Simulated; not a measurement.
**BaSrSi4: energy from the work of forces and stress**

```
CELL_PARAMETERS angstrom
4.68437 -4.73778 0.00000
4.68437 4.73778 0.00000
0.00000 0.00000 6.67072
ATOMIC_POSITIONS crystal
Ba 0.12549 0.87451 0.75000
Ba 0.87451 0.12549 0.25000
Sr 0.37555 0.37555 0.00000
Sr 0.62445 0.62445 0.50000
Si 0.42205 0.17627 0.45310
Si 0.57795 0.82373 0.95310
Si 0.08241 0.66298 0.29089
Si 0.91759 0.33702 0.79088
Si 0.82373 0.57795 0.04690
Si 0.66298 0.08241 0.70912
Si 0.17627 0.42205 0.54690
Si 0.33702 0.91759 0.20911
```

Level of theory: DFT r2SCAN, scalar-relativistic, plane waves, PAW.

Cutoff 500 eV; k points 6×6×6 on the computed 12-atom cell (Γ-centred); Gaussian smearing, width 0.10 eV; no spin polarisation.

At the start the stress (GPa, compression positive, xx yy zz yz xz xy) is -0.47 -0.70 -0.67 0.00 0.00 0.00 and the forces (eV/Å) are Ba1 (0.00, 0.07, 0.00); Ba2 (0.00, -0.07, 0.00); Sr3 (-0.04, 0.00, 0.00); Sr4 (0.04, 0.00, 0.00); Si5 (-0.07, -0.01, 0.03); Si6 (0.07, 0.01, 0.03); Si7 (0.04, 0.03, 0.02); Si8 (-0.04, -0.03, 0.02); Si9 (0.07, -0.01, -0.03); Si10 (0.04, -0.03, -0.02); Si11 (-0.07, 0.01, -0.03); Si12 (-0.04, 0.03, -0.02). Each variant moves atoms by u and then strains the cell by ε, so an atom ends at (r + u)(1 + ε); shears are tensor components, each standing twice in ε. The starting volume is 296.09 Å³.

Variant 1: no strain, moves (Å) Si8 (0.000, 0.000, 0.090). There the stress is -0.59 -0.60 -0.53 0.12 0.07 0.11 GPa and the forces (eV/Å) are Ba1 (0.01, 0.08, 0.00); Ba2 (-0.04, -0.11, 0.10); Sr3 (-0.03, -0.02, 0.01); Sr4 (0.05, -0.03, 0.02); Si5 (-0.06, 0.02, 0.04); Si6 (0.05, 0.02, 0.04); Si7 (0.03, 0.02, 0.08); Si8 (-0.05, -0.24, -0.64); Si9 (0.16, 0.20, 0.19); Si10 (0.09, -0.04, 0.06); Si11 (-0.16, 0.08, 0.13); Si12 (-0.04, 0.01, -0.02).

Variant 2: no strain, moves (Å) Ba2 (-0.122, -0.188, 0.022). There the stress is -0.34 -0.53 -0.67 -0.06 -0.01 0.08 GPa and the forces (eV/Å) are Ba1 (0.02, 0.00, 0.02); Ba2 (0.46, 0.87, -0.17); Sr3 (-0.04, -0.06, 0.05); Sr4 (-0.11, -0.14, 0.01); Si5 (-0.03, -0.05, 0.00); Si6 (-0.01, 0.03, -0.01); Si7 (-0.11, -0.29, 0.09); Si8 (-0.07, -0.05, 0.15); Si9 (-0.06, -0.18, 0.04); Si10 (0.04, -0.01, -0.03); Si11 (-0.13, 0.01, -0.11); Si12 (0.05, -0.13, -0.04).

Variant 3: no strain, moves (Å) Sr4 (0.000, 0.000, 0.225). There the stress is -0.45 -0.57 -0.43 0.05 -0.09 -0.09 GPa and the forces (eV/Å) are Ba1 (0.04, 0.11, 0.03); Ba2 (-0.04, -0.04, 0.04); Sr3 (-0.07, 0.00, 0.20); Sr4 (0.01, -0.13, -0.76); Si5 (-0.05, -0.03, 0.01); Si6 (0.12, 0.14, 0.30); Si7 (-0.01, 0.08, 0.05); Si8 (-0.04, -0.13, 0.07); Si9 (0.04, 0.02, 0.10); Si10 (0.10, 0.04, 0.01); Si11 (-0.08, -0.01, -0.05); Si12 (-0.03, -0.04, 0.01).

Variant 4: strain (xx yy zz yz xz xy, %) -3.67 0.85 -3.99 -4.00 0.00 0.00, moves (Å) Ba1 (-0.008, 0.017, -0.035); Ba2 (-0.008, -0.017, 0.035); Sr3 (0.031, 0.000, 0.000); Sr4 (0.001, 0.000, 0.000); Si5 (-0.028, 0.002, -0.098); Si6 (-0.041, 0.004, -0.011); Si7 (0.062, -0.002, 0.032); Si8 (-0.001, -0.049, -0.009); Si9 (-0.041, -0.004, 0.011); Si10 (0.062, 0.002, -0.032); Si11 (-0.028, -0.002, 0.098); Si12 (-0.001, 0.049, 0.009). There the stress is 7.96 1.07 6.77 4.84 0.00 0.00 GPa and the forces (eV/Å) are Ba1 (0.18, 0.06, 0.45); Ba2 (0.18, -0.06, -0.45); Sr3 (-0.24, 0.00, 0.00); Sr4 (-0.03, 0.00, 0.00); Si5 (1.07, 0.45, 1.47); Si6 (0.53, -0.31, -0.23); Si7 (-1.12, -0.06, -0.03); Si8 (-0.52, 0.46, 0.76); Si9 (0.53, 0.31, 0.23); Si10 (-1.12, 0.06, 0.03); Si11 (1.07, -0.45, -1.47); Si12 (-0.52, -0.46, -0.76).

Q: Estimate each change of free energy from forces and stresses by the trapezoid rule along the path (r + tu)(1 + tε), t from 0 to 1, and compare with the computed change.

A: The derivative of the energy along the path is −F·u(1 + tε) for the atoms and −V σ(1 + tε)⁻¹ : ε for the cell, with F, σ and V taken at t (σ positive in compression; 1 eV/Å³ = 160.2 GPa). Averaging t = 0 and t = 1 gives, in meV per atom:
| variant | work on atoms | work on cell | sum | computed |
| --- | --- | --- | --- | --- |
| 1 | 2.3 | 0.0 | 2.3 | 2.3 |
| 2 | 8.7 | 0.0 | 8.7 | 8.6 |
| 3 | 7.1 | 0.0 | 7.1 | 7.0 |
| 4 | 24.8 | 68.1 | 92.9 | 85.0 |

The rule is exact for a quadratic energy surface and overshoots a term ct³ by c/2, so the difference between the last two columns measures the net anharmonic part along the path (terms of opposite sign can cancel, and the finite basis adds a little): 1 to 9 % here.

Cost: 5 runs of about 13 core-minutes in all, on Intel Xeon 6975P-C (Granite Rapids) (shared hosts).